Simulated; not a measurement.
## SbAsN₂ and its competing phases

Level of theory: DFT PBE, scalar-relativistic, plane waves, PAW. All cells share a 420 eV cutoff and Γ-centred k meshes spaced at most about 0.3 Å⁻¹ (about 0.25 or finer for metals, 2π included). No spin polarisation.

Formation energies are uncorrected and refer to the elements' standard structures at the same level (N₂ as a molecule).

All energies are static (0 K, no zero-point motion). Spin–orbit coupling, which can matter for Sb, is left out. The reference form of As is held partly by dispersion forces, which this level lacks.

The competitors are the elements and 1 reference phase of this chemical system (from databases or known types: SbAs), relaxed at the same level; other known phases may be missing.

The candidate was reached from: Ba2TeO type (P4/nmm).

```cif
data_structure
_symmetry_space_group_name_H-M 'P4/nmm:1'
_symmetry_Int_Tables_number 129
_cell_length_a 3.6535
_cell_length_b 3.6535
_cell_length_c 9.1214
_cell_angle_alpha 90.000
_cell_angle_beta 90.000
_cell_angle_gamma 90.000
_cell_volume 121.76
loop_
_atom_site_label
_atom_site_type_symbol
_atom_site_symmetry_multiplicity
_atom_site_Wyckoff_symbol
_atom_site_fract_x
_atom_site_fract_y
_atom_site_fract_z
_atom_site_occupancy
Sb1 Sb 2 c 0.00000 0.50000 0.86412 1
As1 As 2 c 0.50000 0.00000 0.58690 1
N1 N 2 c 0.50000 0.00000 0.78572 1
N2 N 2 b 0.50000 0.50000 0.50000 1
```

The lowest competing mixture at this composition:

```
 phase    space group             source  share of atoms  ΔE_f (eV/atom)
N₂ gas              -            element          0.5000           0.000
  SbAs  R3m (No. 160)  Materials Project          0.5000          -0.010
```

Question: What are the hull's energy here, the candidate's formation energy and its margin?

Answer: The hull lies at -0.005 eV/atom, the weighted sum of the last column. The candidate has 0.898 eV/atom, which is 0.90 eV/atom above it. The candidate matches no cell in the subsets of the Crystallography Open Database and the Materials Project at hand. Such a cell could exist only far from equilibrium.
